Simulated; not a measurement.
# Quadrupolar parameters in CsPbBr₃

The cell is a measured structure from the Crystallography Open Database (COD), atoms as given.

Space group Pnma (No. 62); a = 8.2440, b = 11.7351, c = 8.1982 Å.

| site | Wyckoff | site symmetry | x | y | z |
| --- | --- | --- | --- | --- | --- |
| Cs | 4c | .m. | 0.5310 | 0.2500 | 0.0070 |
| Pb | 4a | -1 | 0.0000 | 0.5000 | 0.0000 |
| Br9 | 8d | 1 | 0.2935 | 0.4761 | 0.2061 |
| Br17 | 4c | .m. | 0.0037 | 0.7500 | 0.0455 |

One atom of each set is listed.

Method: Kohn–Sham DFT, PBE, plane waves and PAW, scalar-relativistic, 420 eV cutoff, Γ-centred 4×3×4 k-points, Fermi–Dirac smearing 0.02 eV.

V_zz is the principal component of the electric field gradient with the largest magnitude, η = (V_xx − V_yy)/V_zz and C_Q = eQV_zz/h.

¹³³Cs: I = 7/2, Q = -3.430 mb; ⁷⁹Br: I = 3/2, Q = 308.7 mb. Quadrupole moments are those of Pyykkö's year-2017 table.

Problem. What field gradients does the calculation give at each kind of site?

Solution. 

```
site  atoms                                first shell  V_xx, V_yy, V_zz (10²¹ V/m²)     η  C_Q (MHz)
  Cs      4  10 Br at 3.68–4.43 Å; also 2 Br at 4.86 Å            -1.24, -1.76, 2.99  0.17     -0.248
  Pb      4                             6 Br at 2.96 Å           -0.031, -0.38, 0.41  0.85          –
 Br9      8                 2 Pb at 2.96 Å, angle 157°           -9.98, -10.04, 20.0  0.00        149
Br17      4                 2 Pb at 2.96 Å, angle 165°           -9.83, -10.75, 20.6  0.04        154
```

At Br9 and Br17 V_zz points along the line of its two bonds (within 1°) in each case.

Pb has no stable isotope with a ground-state quadrupole moment in the table, so no C_Q is given.

The values hang on the deposited positions: relaxing the atoms moves V_zz on Cs from 2.99 to -2.14, on Pb from 0.41 to 0.94. Spin–orbit coupling is left out, which by the program's warning shifts gradients at and beside heavy atoms such as Pb by some per cent, and by up to a factor of two.

The run took 2.4 min of wall time (4.8 min of CPU time) and 1.9 GiB at its peak, on 2 threads of Arm Neoverse N1 (aarch64; 8 cores open to the job, memory cap 5.0 GiB, no GPU), a shared host with a load of 0.8 a core.
